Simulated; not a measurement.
Mo2ZrC2O2:
```
CELL_PARAMETERS angstrom
      3.02348     0.00000     0.00000
     -1.51174     2.61841     0.00000
      0.00000     0.00000    42.00000
ATOMIC_POSITIONS crystal
  O  0.66667 0.33333 0.40728
  Mo 0.33333 0.66667 0.43534
  C  0.66667 0.33333 0.46526
  Zr 0.00000 0.00000 0.50000
  C  0.33333 0.66667 0.53474
  Mo 0.66667 0.33333 0.56466
  O  0.33333 0.66667 0.59272
```
The layer is periodic in x and y and isolated along z.

Relaxed with PBE.

**Question.** All from plane-wave PAW PBE, unless another level is named. Give the electronic character.

**Answer.** no gap, with almost no states at the Fermi level.

**Question.** Next, the work function?

**Answer.** 6.58 eV.

**Question.** What about the gap with spin–orbit coupling?

**Answer.** about 0.07 eV on the mesh and path.

Space group P-3m1 (ordered double-metal MXene-type). The layer was typed in or built on a layer type; whether it exists free-standing was not checked. Symmetry was held in the PBE relaxation; whether a distortion lowers the energy is not shown. No spin polarisation was allowed. No Hubbard U is applied. A small band overlap can be real or an error of a semilocal functional. Spin–orbit coupling is left out wherever it is not named.

Potentials: the later of the program's two PAW sets.
